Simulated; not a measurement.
## Nb2Te5: a first pass over candidate cells

Computed with an electronic-structure code, DFT PBE, scalar-relativistic, plane waves, PAW. The screen uses 420 eV, coarse Γ-centred meshes (up to 0.6 Å⁻¹ on the start cell), Gaussian smearing of 0.2 eV, tolerances of 0.08 eV/Å and 0.8 GPa and 16 steps at most, with the symmetry of each start kept. No spin polarisation. Energies are free energies per atom, good to about 0.1 eV/atom between metallic cells, end volumes are rough, and groups of ends are read at 0.1 Å.

The candidates are structure types from databases with the species swapped, cells proposed by chemical analogy and random cells on Wyckoff sites, with guessed sizes.

```
 #                    made from                         sites  V start (Å³/atom)
 1          random sites (R-3m)              Nb 6c; Te 9d, 6c               29.8
 2        random sites (P4/mmm)              Nb 2f; Te 1c, 4i               30.5
 3  proposed by analogy (P-3m1)          Nb 2c; Te 2d, 2d, 1a               27.9
 4             B5W2 cell (R-3m)          Nb 6c; Te 6c, 6c, 3b               23.7
 5           Ga2Te5 cell (I4/m)              Nb 4d; Te 8h, 2a               32.0
 6              Ta2O5 cell (C2)          Nb 4c; Te 4c, 4c, 2b               25.4
 7          random sites (R-3m)          Nb 6c; Te 9e, 3a, 3b               32.0
 8          random sites (I4/m)              Nb 4e; Te 8h, 2a               30.5
 9          random sites (P321)              Nb 2d; Te 3f, 2d               35.6
10         random sites (P-62m)              Nb 2e; Te 2c, 3g               35.7
11          random sites (Immm)              Nb 4j; Te 2b, 8m               27.9
12        random sites (P6/mmm)          Nb 1b, 1a; Te 3g, 2e               32.0
13         random sites (F-43m)         Nb 4a, 4b; Te 16e, 4d               32.8
14        random sites (I4/mmm)              Nb 4d; Te 8i, 2b               34.7
15  proposed by analogy (P-3m1)          Nb 2c; Te 2d, 2d, 1a               27.9
16           Rb2Te5 cell (C2/m)              Nb 4i; Te 2a, 8j               32.0
17   proposed by analogy (Pmmn)          Nb 4e; Te 4e, 4e, 2a               27.9
18           Mn2Au5 cell (C2/m)          Nb 4i; Te 4i, 4i, 2a               27.4
19        random sites (P6/mmm)              Nb 2e; Te 3f, 2e               36.2
20         random sites (P-6m2)      Nb 1a, 1f; Te 2i, 1d, 2h               28.3
21        random sites (P6/mmm)              Nb 2d; Te 4h, 1a               31.2
22           Cu5Ge2 cell (R-3m)          Nb 6c; Te 6c, 6c, 3a               28.2
23        random sites (P6/mmm)          Nb 2e; Te 2c, 2d, 1a               35.8
24          random sites (R-3m)          Nb 3b, 3a; Te 9e, 6c               31.7
25            Ta2O5 cell (Pmmm)  Nb 1d, 1a; Te 2q, 1h, 1b, 1e               33.1
26          random sites (P3m1)      Nb 1b, 1a; Te 3d, 1a, 1c               35.1
27          random sites (Cmmm)          Nb 2a, 2b; Te 8o, 2c               29.7
28          random sites (R-3m)          Nb 3a, 3b; Te 9d, 6c               32.7
29   proposed by analogy (I4/m)              Nb 4d; Te 8h, 2a               28.0
```

Question: Which candidates end lowest after the short relaxation, and how do the others rank?

Answer: The lowest end has space group P-3m1 (No. 164) and 29.4 Å³/atom; only candidate 3 reaches it. The lowest start before relaxing, candidate 15, ends close behind. 3 other ends lie within 0.1 eV/atom of it, so the top isn't resolved yet.

```tsv
#	E start (eV/atom)	E end (eV/atom)	end group	V end (Å³/atom)	finished	same end as
3	0.02	0.00	P-3m1	29.4	yes	-
15	0.01	0.00	P-3m1	27.7	yes	-
16	1.58	0.02	C2/m	26.2	yes	-
18	0.73	0.08	C2/m	28.3	stopped early	-
6	0.77	0.22	C2	29.1	yes	-
17	2.11	0.24	Pmmn	43.4	yes	-
5	0.39	0.31	I4/m	39.5	yes	-
29	0.54	0.33	I4/m	34.6	yes	-
9	1.39	0.35	P321	47.0	yes	-
8	6.06	0.36	I4/m	36.0	yes	-
22	0.55	0.39	R-3m	25.1	yes	-
25	0.41	0.39	Pmmm	35.2	yes	-
27	0.84	0.44	Cmmm	29.9	yes	-
4	3.04	0.47	R-3m	26.9	yes	-
14	0.59	0.47	I4/mmm	37.3	yes	-
11	2.59	0.52	Immm	28.4	yes	-
10	1.26	0.53	P-62m	26.3	stopped early	-
7	1.16	0.54	R-3m	35.4	yes	-
20	1.35	0.56	P-6m2	31.5	stopped early	-
28	1.87	0.75	R-3m	26.6	yes	-
2	1.21	0.77	P4/mmm	40.0	yes	-
23	2.05	0.80	P6/mmm	29.7	yes	-
1	1.56	0.81	R-3m	36.6	yes	-
26	1.89	0.96	P3m1	39.2	yes	-
21	1.06	1.00	P6/mmm	31.7	yes	-
24	1.93	1.01	R-3m	29.1	yes	-
12	3.71	1.09	P6/mmm	49.9	yes	-
19	6.79	1.57	P6/mmm	53.4	yes	-
13	1.86	1.64	F-43m	39.5	yes	-
```

Energies count from the lowest end; groups are read at 0.1 Å. Cells stopped early, at the step cap or the time limit, are upper bounds. Ends are matched loosely, so a merged end can be a slightly distorted copy, and ends listed apart can be strained forms of one structure.

No dispersion correction is applied, so the spacing and binding between layers, chains or molecules are poorly described (P-3m1 at 29.4 Å³/atom, P-3m1 at 27.7 Å³/atom), and this can change margins and order among such cells. Spin–orbit coupling, which can matter for Te, is left out. The runs shown took about 27 CPU minutes on Intel(R) Xeon(R) 6975P-C (Granite Rapids), a shared host. Some candidate types were left out of the draw beforehand, so a known form may be missing.
